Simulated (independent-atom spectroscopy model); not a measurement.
**Angle-resolved photoemission from 2.2 nm WS₂ on MgO**

Model calculation of the angle-resolved photoelectron peak ratio of a uniform film on a substrate, with effective attenuation lengths from TPP-2M inelastic mean free paths (nominal band gaps) corrected for elastic scattering by the single-scattering albedo, Dirac-Hartree-Slater cross sections, magic-angle geometry in the dipole approximation. Angles are from the surface normal. Film WS₂ (7.38 g/cm³) on MgO (3.58 g/cm³), photon energy 1486.7 eV, peaks W 4d5/2 (film) and Mg 1s (substrate).

Attenuation lengths: 1.80 nm for the film peak in the film, 0.479 nm for the substrate peak in the film and 0.545 nm in the substrate.

The ratio is R = R∞·[1 − exp(−d/(L_f cos θ))]/exp(−d/(L_s cos θ)), with L_f and L_s the first two lengths and R∞ = 0.9319 the ratio of the bulk signals, which holds the third.

```
emission angle (°)  film/substrate ratio
                 0                  64.8
                10                  70.1
                20                  89.7
                30                   141
                40                   298
```
